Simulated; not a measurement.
Relaxed-ion elastic tensor of MgSe (wurtzite, P6_3mc) in GPa (Voigt order), r²SCAN in a plane-wave PAW code; density 3.26 g/cm³, 26.31 Å³ per atom.

```json
[
 {"": "1", "1": "74.7", "2": "40.9", "3": "34.5", "4": "0.0", "5": "0.0", "6": "0.0"},
 {"": "2", "1": "40.9", "2": "74.7", "3": "34.5", "4": "0.0", "5": "0.0", "6": "0.0"},
 {"": "3", "1": "34.5", "2": "34.5", "3": "76.6", "4": "0.0", "5": "0.0", "6": "0.0"},
 {"": "4", "1": "0.0", "2": "0.0", "3": "0.0", "4": "15.9", "5": "0.0", "6": "0.0"},
 {"": "5", "1": "0.0", "2": "0.0", "3": "0.0", "4": "0.0", "5": "15.9", "6": "0.0"},
 {"": "6", "1": "0.0", "2": "0.0", "3": "0.0", "4": "0.0", "5": "0.0", "6": "16.9"}
]
```

Is the crystal mechanically stable?

Yes: the smallest eigenvalue of C is 15.9 GPa.

Work out the Voigt, Reuss and Hill averages.

K_V = 49.5, K_R = 49.5, K_H = 49.5; G_V = 17.5, G_R = 17.3, G_H = 17.4 GPa.

Give Young's modulus, Poisson's ratio, Pugh's ratio and the universal anisotropy index.

E = 9KG/(3K + G) = 46.7 GPa; ν = 0.34; K/G = 2.85 (ductile by the Pugh limit of 1.75); A_U = 5G_V/G_R + K_V/K_R − 6 = 0.07.

Estimate the sound speeds and the Debye temperature.

v_l = √((K + 4G/3)/ρ) = 4720 m/s, v_t = √(G/ρ) = 2310 m/s, mean 2590 m/s; Θ = (h/k)(3n/4πV)^(1/3) v_m = 260 K.

How much does each axis shrink under pressure?

Linear compressibilities β_i = Σ_j S_ij (j = 1 to 3): x 6.5, y 6.5, z 7.2 per TPa.

The first step of the workflow began from a Materials Project structure, measured or hypothetical; the Crystallography Open Database copy checked does not list it. COD files the formula under space group No. 225. Whether it is the stable phase at ambient conditions was not checked. The cell was relaxed with r²SCAN under the symmetry of its start; its stability against distortions is not shown here.

Potentials: the earlier of the program's two PAW sets.
